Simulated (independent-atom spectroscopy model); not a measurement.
## LaNi₂Ge₂: microprobe k-ratios

Material: LaNi₂Ge₂, density 7.707 g/cm³ (from a DFT-relaxed cell). Simulated microprobe data: single-scattering Monte Carlo (8000 tracks, Dirac elastic cross sections, Joy-Luo stopping), k-ratios against notional pure-element standards, absorption on the way out, no fluorescence or Coster-Kronig feeding. H to Be give no line.

Input settings:

```yaml
task: "epma"
elements: ["La", "Ni", "Ge"]
counts: [1, 2, 2]
density: 7.707   # g/cm^3
beam_energy: 25.0   # keV
take_off_angle: 52.5   # deg
```

Beam 25 keV at normal incidence, take-off angle 52.5°.

```
 line  mass share (%)  k-ratio  k / mass fraction  escaping fraction  mean depth (nm)
La Lα            34.6    0.319               0.92               0.88              480
Ni Kα            29.2    0.301               1.03               0.92              440
Ge Lα            36.2    0.121               0.33               0.19              560
```

Run: 1.1 s of CPU time on 1 thread of Intel(R) Xeon(R) Processor @ 2.60GHz (shared host), peak memory 0.87 GiB. The time includes the standards where they had not yet been cached.
